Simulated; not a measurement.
According to r²SCAN (plane waves, PAW), LiNbO$_{3}$ in the trigonal phase (R-3c; Li on 6a, Nb on 6b, O on 18e) relaxes to a = 5.184 Å, c = 13.688 Å. Li has 3 nearest neighbours from 1.96 Å (trigonal planar); Nb has 6 nearest neighbours from 1.98 Å (octahedral). Against the elements it lies at -2.74 eV/atom, with no fitted shifts.

The Kohn–Sham gap is 2.97 eV (indirect). HSE06 on the same cell gives 3.94 eV. Gap from r²SCAN with spin–orbit coupling: 2.97 eV. The electron mass is 0.34, 0.56, 6.8 mₑ (principal values). The hole mass is 1.4, 2.0, 2.2 mₑ (principal values).

The bulk modulus is 158 GPa. Bader charges are Li +0.91, Nb +2.92, O -1.28 e.

The first step of the workflow began from a Materials Project structure, measured or hypothetical; the Crystallography Open Database files this formula in space group No. 167, but the cells were not matched. It is not the phase usual at ambient conditions (space group No. 161). The cell was relaxed with r²SCAN under the symmetry of its start; whether a distortion lowers the energy is not shown. The run is not spin-polarised. The references are the lowest solids computed at this level, not always the standard phases (solids in place of the gases). Spin–orbit coupling is left out wherever it is not named.

Potentials: the later of the program's two PAW sets.
